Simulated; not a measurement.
**Question.** TaSe2 in space group P6_3/mmc (No. 194; Ta on 2c, Se on 4f) is relaxed with PBE in a plane-wave PAW code. What lattice parameters of the conventional cell result?

**Answer.** a = 3.471 Å, c = 14.372 Å.

**Question.** Give the free coordinates with the occupied sites.

**Answer.** In one choice of origin and axes:

```json
[
 {"atom": "Ta", "site": "2c", "symmetry": "-6m2", "x": "0.3333", "y": "0.6667", "z": "0.2500"},
 {"atom": "Se", "site": "4f", "symmetry": "3m.", "x": "0.6667", "y": "0.3333", "z": "0.1334"}
]
```

**Question.** Is it a metal or does it have a gap at this level?

**Answer.** No gap at this level.

The workflow started from a Materials Project entry (that database holds measured and hypothetical structures alike); the Crystallography Open Database files this formula in space group No. 194, but the cells were not matched. Its standing as an ambient phase is unchecked. The PBE relaxation kept the symmetry of its start; its stability against distortions is not shown here. The workflow began spin-polarised and lost its moments. A crystal of weakly bound layers computed without a dispersion correction: the cell and the soft elastic constants depend strongly on that. Spin–orbit coupling is left out wherever it is not named.

Potentials: the earlier of the program's two PAW sets.
